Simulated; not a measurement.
MoSe₂:
```
CELL_PARAMETERS angstrom
      3.32036     0.00000     0.00000
     -1.66018     2.87552     0.00000
      0.00000     0.00000    13.64319
ATOMIC_POSITIONS crystal
  Mo 0.66667 0.33333 0.75000
  Mo 0.33333 0.66667 0.25000
  Se 0.33333 0.66667 0.87122
  Se 0.66667 0.33333 0.12878
  Se 0.66667 0.33333 0.37122
  Se 0.33333 0.66667 0.62878
```

Relaxed with r²SCAN. Special points in fractions of this cell's reciprocal vectors: Γ (0.000, 0.000, 0.000); M (0.500, 0.000, 0.000); K (0.333, 0.333, 0.000); A (0.000, 0.000, 0.500); L (0.500, 0.000, 0.500); H (0.333, 0.333, 0.500).

**Question.** List the band energies nearest the valence-band maximum at these points for r²SCAN (plane waves, PAW).

**Answer.** In eV from the valence-band maximum; about four levels below and three above (degenerate sets whole), none deeper than 8.9 eV; points with the same levels are listed once.

| k | below | above |
|---|---|---|
| Γ | -1.58 -1.58 -1.18 -0.82 0.00 | 2.67 2.67 2.70 2.70 |
| M | -1.18 -1.06 -1.03 -0.99 | 1.67 1.70 2.03 |
| K | -2.46 -2.46 -0.35 -0.25 | 1.22 1.22 2.19 |
| A | -1.59 -1.59 -1.59 -1.59 -0.21 -0.21 | 2.68 2.68 2.68 2.68 |
| L | -1.12 -1.12 -1.01 -1.01 | 1.69 1.69 2.13 2.13 |
| H | -2.52 -2.52 -0.30 -0.30 | 1.23 1.23 2.50 2.50 |

Space group P6_3/mmc. The cell was relaxed with r²SCAN under the symmetry of its start. No spin polarisation was allowed. A crystal of weakly bound layers computed without a dispersion correction: the cell and the soft elastic constants depend strongly on that. Scalar-relativistic: spin–orbit coupling is off unless named, which matters more the heavier the elements.

Potentials: the later of the program's two PAW sets.
